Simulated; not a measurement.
According to DFT-HSE06 with PAW potentials, InN in the hexagonal phase (P6_3mc; Pearson symbol hP12) relaxes to a = 3.528 Å, c = 17.216 Å. In on 2a has 4 nearest neighbours from 2.16 Å (tetrahedral); In on 2b has 4 nearest neighbours from 2.16 Å (tetrahedral); In on 2b has 4 nearest neighbours from 2.16 Å (tetrahedral); N on 2a has 4 nearest neighbours from 2.16 Å (tetrahedral).

The Kohn–Sham gap is 0.57 eV (direct). The valence maximum lies at Γ and the conduction minimum at Γ. Gap from HSE06 with spin–orbit coupling: 0.58 eV (at the special points and the edges found without it).

An equation-of-state fit gives a bulk modulus of 144 GPa. Bader charges are In +1.55 to +1.56, N -1.56 to -1.55 e.

The cell is a constructed one: a structure type filled with these elements. Its sites differ from those of the usual phase in this space group: another stacking or structure type. The cell was relaxed with HSE06 under the symmetry of its start; its stability against distortions is not shown here. The hybrid was solved on a coarse mesh, the path and, where they were found, the r²SCAN edge points; its band edges are the extreme levels among these. Spin–orbit coupling is left out wherever it is not named.

Potentials: the later of the program's two PAW sets.
